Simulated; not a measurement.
Input file for the program:

Input:
```yaml
crystal:
  lattice:
    - [2.9226507636, 5.0582799299, 0.0]
    - [-2.9226507636, 5.0582799299, 0.0]
    - [-1.8903856027, 0.0, 5.6828510176]
  atoms:
    - { symbol: Al, position: [0.1665568552, 0.1665568552, 0.0] }
    - { symbol: Al, position: [0.8334431448, 0.8334431448, 0.0] }
    - { symbol: Cl, position: [0.7809277534, 0.2190722466, 0.766777507] }
    - { symbol: Cl, position: [0.2190722466, 0.7809277534, 0.233222493] }
    - { symbol: Cl, position: [0.9294393825, 0.4252217969, 0.2312368086] }
    - { symbol: Cl, position: [0.0705606175, 0.5747782031, 0.7687631914] }
    - { symbol: Cl, position: [0.4252217969, 0.9294393825, 0.7687631914] }
    - { symbol: Cl, position: [0.5747782031, 0.0705606175, 0.2312368086] }
kpoints:
  mp_grid: { grid: [6, 6, 4] }
hamiltonian:
  xc: lda
  pseudopotentials: { paw: { folder: ./paw }, kind: paw }
scf:
  occupations: { method: fixed }
phonons:
  method: dfpt
  response_accuracy: low
  qmesh: [2, 2, 2]
  interpolated_qmesh: [11, 11, 10]
  dielectric: true
  rigid_motions: translations
  temperatures: { t_max: 1000, t_step: 50 }
  qpath:
    path:
      - [[0.0, 0.0, 0.0], [0.5, 0.5, 0.0], [0.5, 0.5, 0.5], [0.0, 0.0, 0.5], [0.0, 0.0, 0.0]]  # Γ-Y-M-A-Γ
      - [[0.0, 0.5, 0.5], [0.0, 0.0, 0.0], [0.0, 0.5, 0.0]]  # L_2-Γ-V_2
    npoints: 13
```

Output (shortened):

```
WARN phonons: the dynamical matrix that this run interpolates holds no multipole term above the dipole-dipole one, and a site of this crystal is no centre of …
zone centre: on kpoints.mp_grid the ground state, and the responses unless they are solved on pairs of k-points, stand on 76 of the mesh's 144 k-points, …
Pseudopotentials: kind: paw
Pseudopotential: Al, paw, valence charge 3
Pseudopotential: Cl, paw, valence charge 7
Functional definition: SPW92
Crystal: 8 atoms, lattice volume = 168.026 Å³
Basis set: ecut = 420 eV, 3285 PW (Γ), exchange–correlation on 80×80×90 points (8 copies of the dense FFT grid, shifted against one another)
Bands: 32, of which v1, the nominal top of the filled ones, is band 24 counted from 1 (23 counted from 0)
Symmetry: 4 space group operations
k-points: 76 of 144 (irreducible under 1 space group operation, time reversal used)
PAW frozen core: Al, regenerated for the run's functional, and the local potential with it
PAW frozen core: Cl, regenerated for the run's functional, and the local potential with it
Initial density: superposition of atomic densities (chi_scale 0.1, normalization cell, long waves kept (reshape's long-wave potential 0.07 eV rms))
Initial wavefunctions: pseudopotential atomic-orbital guess
Eigensolver: davidson
Functional: x = slater, c = lda
all-band conjugate gradients solve this SCF's bands
SCF 1 converged in 10 iterations: F = -7302.588027 eV  dr2 = 1.01e-11
── the response to a field inside a basis, on 6×6×4 k-points: an SCF that follows is theirs, and a resumed run solves both again ──
Crystal: 8 atoms, lattice volume = 168.026 Å³
Bands: 25, of which v1, the nominal top of the filled ones, is band 24 counted from 1 (23 counted from 0)
k-points: 42 of 144
Initial density: handed on by an earlier stage of this run
Initial wavefunctions: pseudopotential atomic-orbital guess (no wavefunctions were taken with the density)
Eigensolver: Dense (42 Hₖ)
all-band conjugate gradients don't solve this SCF's bands (scf.eigensolver.kind)
SCF 1 converged in 3 iterations: F = -7302.558415 eV  dr2 = 2.79e-8
WARN: phonon interpolation: 20 periodic images of 10 blocks of the force constants (a block to an ordered pair of atoms and a translation) lie up to 6.82e-3 Å …
SCF converged after 10 iterations
Free energy (F): -7302.588027 eV
Harris-Foulkes:  -7302.588027 eV  (|F-HF|=4.55e-12)
Internal energy: -7302.588027 eV  (E = F + TS)
E sigma→0 (E₀):  -7302.588027 eV
Fermi energy:    2.566630 eV
--- Per-component energies (eV) ---
  E_band       = -120.956634
  E_kinetic    = 971.200494
  E_local      = -1441.965058  (includes V_loc(G=0)·N_el)
  E_nonlocal   = 216.360814
  E_hartree    = 462.554342
  E_xc         = -715.755125
  E_vxc        = -759.772630  (∫ρ·V_xc dr)
  E_paw        = -4640.518550  (= ΣΔE_a)
  E_vpaw       = -31.889674  (= ΣTr[D̂ρ^β])
  E_aug_tail   = 0.000681  (compensation charges beyond the density's cutoff)
  E_ewald      = -2155.720011
  E_core_change = 1.254385  (= ΣΔE_core)
  E_smearing   =  0.000000  (= −TS)
  E_closure    =  0.000000  (closes the sum)
  Σ components = -7302.588027   (vs F -7302.588027, Δ=0.00e0)
--- Band table (eV; the first three rows and the last of 76) ---
  k-point 0: bands = ["-12.4843", "-11.1347", "-10.9475", "-10.9377", "-10.6358", "-10.6354", "-3.2535", "-2.4067", "-1.4229", "-1.2797", "-1.0577", "-0.8212", "-0.6251", "0.3017", "0.8129", "1.0663", "1.1981", "1.3788", "1.4782", "2.0855", "2.1679", …
  k-point 1: bands = ["-12.4126", "-11.2499", "-10.9442", "-10.9390", "-10.6399", "-10.6331", "-3.2539", "-2.0551", "-1.3155", "-1.2591", "-1.2385", "-0.7391", "-0.6995", "0.3054", "0.8049", "1.1192", "1.1630", "1.4256", "1.4635", "1.7856", "2.1507", …
  k-point 2: bands = ["-12.3253", "-11.3791", "-10.9413", "-10.9409", "-10.6441", "-10.6302", "-3.2481", "-1.5942", "-1.4484", "-1.2265", "-1.1268", "-0.8563", "-0.6161", "0.4931", "0.5285", "1.0415", "1.0887", "1.2583", "1.3829", "1.6326", "2.1573", …
  k-point 75: bands = ["-11.8547", "-11.5318", "-11.0727", "-11.0569", "-10.8671", "-10.6956", "-2.7597", "-1.9940", "-1.5303", "-0.8751", "-0.7396", "-0.4874", "-0.0782", "0.3957", "0.7625", "0.8759", "1.0853", "1.1247", "1.1401", "1.5472", "1.8032", …
  band table: 32 of 32 bands, residual norms ≤ 1.0e-3 eV
--- Phonons (Γ-DFPT): 9 representative perturbations + reference, on 76 of 144 k-points (Σ response iterations 27) ---
  k mesh reduced under 1 symmetry operation, with k and −k counted as one. Each operation leaves every solved perturbation unchanged …
  ASR residual: 1.714e-4 → 0.000e0 eV/Å²; symmetrization residual: 2.300e-5 eV/Å²
  ASR residual per site (eV/Å²): 1.17e-4 1.17e-4 5.70e-5 5.70e-5 1.71e-4 1.71e-4 1.71e-4 1.71e-4
  Γ frequencies (cm⁻¹): 0.00 0.00 0.00 114.22 115.91 134.00 166.10 168.31 171.60 173.76 202.61 206.75 244.95 245.56 246.03 246.17 301.90 302.98 326.08 333.21 334.43 398.32 399.14 452.74
  ε∞ (high-frequency dielectric tensor):
        3.436776     0.000000    -0.008468
        0.000000     3.441289     0.000000
       -0.008468     0.000000     3.065587
  ε⁰ (static dielectric tensor: ions relaxed, cell fixed):
        6.639148     0.000000    -0.014112
        0.000000     6.646473     0.000000
       -0.014112     0.000000     3.717220
  ε⁰ − ε∞ (ionic part):
        3.202372     0.000000    -0.005645
        0.000000     3.205185     0.000000
       -0.005645     0.000000     0.651633
  softest optical mode at Γ: 114.22 cm⁻¹; the repairs (sum rule, projections) moved no ω² at Γ by more than (2.76 cm⁻¹)²
  Born effective charges Z* (e; rows j = field, columns β = displacement):
    site 0:
         3.19218    0.00000   -0.00749
         0.00000    3.19683    0.00000
        -0.01222    0.00000    2.17187
    site 1:
         3.19218    0.00000   -0.00749
         0.00000    3.19683    0.00000
        -0.01222    0.00000    2.17187
    site 2:
        -0.68028    0.00000   -0.19064
         0.00000   -1.45142    0.00000
        -0.22207    0.00000   -0.71284
    site 3:
        -0.68028    0.00000   -0.19064
         0.00000   -1.45142    0.00000
        -0.22207    0.00000   -0.71284
    site 4:
        -1.25595    0.33086    0.09907
         0.32957   -0.87270    0.16844
         0.11715    0.20858   -0.72952
    site 5:
        -1.25595    0.33086    0.09907
         0.32957   -0.87270    0.16844
         0.11715    0.20858   -0.72952
    site 6:
        -1.25595   -0.33086    0.09907
        -0.32957   -0.87270   -0.16844
         0.11715   -0.20858   -0.72952
    site 7:
        -1.25595   -0.33086    0.09907
        -0.32957   -0.87270   -0.16844
         0.11715   -0.20858   -0.72952
  Z* charge neutrality: 7.245e-3 e pre-enforcement
  solved inside a basis spanned on kpoints, on 6×6×4 k-points, its susceptibility summed on 8×8×6: ε∞ is read to err by 8.2e-3, Z* by 1.3e-2 e (field_mesh …
  optical modes at Γ without the LO–TO term, one row a degenerate level:
      ω (cm⁻¹)  modes    IR ((D/Å)²/amu)
        114.22      1             0.0000
        115.91      1             0.0000
        134.00      1             0.0228
        166.10      1             0.0000
        168.31      1             0.0000
        171.60      1             1.8184
        173.76      1             1.9230
        202.61      1             0.0000
        206.75      1             0.0000
        244.95      1             0.0000
        245.56      1             0.0000
        246.03      1             0.5462
        246.17      1             0.5504
        301.90      1             0.0825
        302.98      1             0.0000
        326.08      1             0.0000
        333.21      1            20.1209
        334.43      1            20.0065
        398.32      1             0.0000
        399.14      1             0.0000
        452.74      1            10.3070
  optical modes at Γ + LO–TO along q̂ = [1.0000, 0.0000, 0.0000]:
      ω (cm⁻¹)  modes    IR ((D/Å)²/amu)
        114.22      1             0.0000
        115.91      1             0.0000
        134.03      1             0.0193
        166.10      1             0.0000
        168.31      1             0.0000
        173.76      1             1.9230
        181.02      1             0.4344
        202.61      1             0.0000
        206.75      1             0.0000
        244.95      1             0.0000
        245.56      1             0.0000
        246.03      1             0.5462
        247.96      1             0.1041
        301.90      1             0.0825
        302.98      1             0.0000
        326.08      1             0.0000
        334.43      1            20.0065
        398.32      1             0.0000
        399.14      1             0.0000
        435.76      1            21.9536
        452.74      1            10.3081
  optical modes at Γ + LO–TO along q̂ = [0.0000, 1.0000, 0.0000]:
      ω (cm⁻¹)  modes    IR ((D/Å)²/amu)
        114.22      1             0.0000
        115.91      1             0.0000
        134.00      1             0.0228
        166.10      1             0.0000
        168.31      1             0.0000
        171.60      1             1.8184
        183.56      1             0.4572
        202.61      1             0.0000
        206.75      1             0.0000
        244.95      1             0.0000
        245.56      1             0.0000
        246.17      1             0.5504
        247.84      1             0.1066
        302.02      1             0.0043
        302.98      1             0.0000
        326.08      1             0.0000
        333.21      1            20.1209
        398.32      1             0.0000
        399.14      1             0.0000
        436.55      1            21.9900
        452.74      1            10.3070
  optical modes at Γ + LO–TO along q̂ = [0.0000, 0.0000, 1.0000]:
      ω (cm⁻¹)  modes    IR ((D/Å)²/amu)
        114.22      1             0.0000
        115.91      1             0.0000
        134.23      1             0.0166
        166.10      1             0.0000
        168.31      1             0.0000
        171.60      1             1.8184
        173.76      1             1.9230
        202.61      1             0.0000
        206.75      1             0.0000
        244.95      1             0.0000
        245.56      1             0.0000
        246.03      1             0.5462
        246.17      1             0.5505
        301.90      1             0.0825
        302.98      1             0.0000
        326.08      1             0.0000
        333.21      1            20.1200
        334.43      1            20.0065
        398.32      1             0.0000
        399.14      1             0.0000
        497.66      1            10.3141
  non-analytic LO–TO correction: the dipole-dipole term of the run's Born effective charges and high-frequency dielectric tensor (where they are solved with …
--- Phonons (arbitrary-q DFPT): 6 irreducible q on the 2×2×2 mesh ---
  q = [0.0000, 0.0000, 0.0000] (star 1, of the zone-centre solve; hermiticity 4.20e-6, symmetrization 1.77e-6):  0.00  0.00  0.00 114.22 115.91 134.00 166.10 168.31 171.60 173.76 202.61 206.75 244.95 245.56 246.03 246.17 301.90 302.98 326.08 333.21 334.43 398.32 399.14 452.74
  q = [0.0000, 0.0000, -0.5000] (star 1, 9 solved perturbations in 510 linear systems a pass and spin channel, the states on 76 of 144 k-point pairs; hermiticity 4.95e-6, symmetrization 9.43e-14): 26.27 26.27 60.55 113.79 114.94 134.43 163.55 168.34 171.97 …
  q = [0.0000, -0.5000, 0.0000] (star 2, 12 solved perturbations on 76 of 144 k-point pairs; hermiticity 4.49e-6, symmetrization 1.14e-6): 55.60 80.61 83.28 125.50 137.53 140.61 146.07 147.41 164.92 176.45 198.66 210.25 227.20 234.53 260.30 264.44 300.08 …
  q = [0.0000, -0.5000, -0.5000] (star 2, 12 solved perturbations on 76 of 144 k-point pairs; hermiticity 4.86e-6, symmetrization 1.18e-6): 58.90 81.60 84.74 118.98 137.96 138.76 148.11 148.56 164.35 174.39 198.14 207.29 226.91 239.70 259.01 261.70 299.32 …
  q = [-0.5000, -0.5000, 0.0000] (star 1, 9 solved perturbations in 510 linear systems a pass and spin channel, the states on 76 of 144 k-point pairs; hermiticity 4.43e-6, symmetrization 1.60e-6): 50.25 81.32 82.82 121.40 137.71 140.14 144.84 147.91 163.24 …
  q = [-0.5000, -0.5000, -0.5000] (star 1, 9 solved perturbations in 510 linear systems a pass and spin channel, the states on 76 of 144 k-point pairs; hermiticity 4.34e-6, symmetrization 5.06e-7): 64.51 78.98 88.38 123.04 136.17 139.65 147.67 147.85 165.78 …
  sum rule: each row above includes the acoustic sum rule's correction from the zone centre's row sums; it moved no ω² by more than (1.30 cm⁻¹)²
  mesh force constants: q→R imaginary residual 0.00e0; ASR residual 1.714e-4 → 0.000e0 eV/Å²; symmetrization residual 7.296e-15 eV/Å²
  interpolated dispersion: 81 rows × 24 modes
  density of states and harmonic sums: on the 11×11×10 q-mesh, interpolated from the force constants of a 2×2×2 supercell (with the dipole–dipole term)
  largest difference from the sums on the solved wave vectors: F 8.56e-2 eV, S 1.18e-4 and C_V 3.20e-5 eV/K
  zero-point energy: 0.343557 eV/cell   skipped modes (ω ≤ 0): 3   left out of the sums: 1.03e-4 of the cell's modes …
```

Cost: very roughly 40 core-minutes on shared cores.

Space group C2/m. The workflow started from a Materials Project entry (that database holds measured and hypothetical structures alike); the Crystallography Open Database files this formula in space group No. 12, but the cells were not matched. Its standing as an ambient phase is unchecked. The LDA relaxation kept the symmetry of its start. A crystal of weakly bound layers computed without a dispersion correction: the cell and the soft elastic constants depend strongly on that.

Potentials: the earlier of the program's two PAW sets. The files were generated under PBE; for other functionals the program regenerates the frozen cores, and for LDA and PBEsol the local potential too.

The program is a plane-wave DFT code.
